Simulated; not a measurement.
Hill shear modulus from LDA minus that from PBEsol (% of the latter), each on its own relaxed cell (plane waves, PAW; no spin–orbit coupling, no Hubbard U), over 14 phases of the class «transition-metal oxides»: what sign and size do you expect?

Mean 5 %, median 5 %, mean absolute 5 %; eight in ten lie between 2 and 6 %, and 100 % are above zero.

Some cases that may be named, with their rank among the 14 from the lowest: NbAgO3, cubic perovskite 2 % (rank 1); WO3, ReO3 type 3 % (rank 4); ZrPbO3, cubic perovskite 5 % (rank 7); SrZrO3, P4mm (Sr on 1b, Zr on 1a, O on 1a, O on 2c) 5 % (rank 8); HfO2, P2_1/c (Hf on 4e, O on 4e, O on 4e) 6 % (rank 10); HfO2, fluorite 6 % (rank 12).

The phases are those computed here (of each formula those with measured values and the lowest at some level), not a balanced benchmark, and neither functional is the truth. Pairs that end in unlike spin orders or unlike minima (c/a over 6 % apart, 30 % for weakly bound crystals), magnets with 4f shells, solids of gases and phases set aside for tests are left out, and so are metals.

Not the usual ambient phase: HfO2, fluorite. Standing as an ambient phase not checked: NbAgO3, cubic perovskite; WO3, ReO3 type; SrZrO3, P4mm (Sr on 1b, Zr on 1a, O on 1a, O on 2c); ZrPbO3, cubic perovskite. Unstable at this level: NbAgO3, cubic perovskite with LDA; NbAgO3, cubic perovskite with PBEsol; WO3, ReO3 type with LDA; SrZrO3, P4mm (Sr on 1b, Zr on 1a, O on 1a, O on 2c) with LDA; SrZrO3, P4mm (Sr on 1b, Zr on 1a, O on 1a, O on 2c) with PBEsol; ZrPbO3, cubic perovskite with LDA; ZrPbO3, cubic perovskite with PBEsol; HfO2, fluorite with LDA. All cells were relaxed under the symmetry of their starts (and spin orders); stability against distortions was not tested throughout. Named crystals with no word on spin ran without spin polarisation. Scalar-relativistic: spin–orbit coupling is off unless named, which matters more the heavier the elements.

Potentials: the later of the program's two PAW sets.

The program is a plane-wave DFT code.
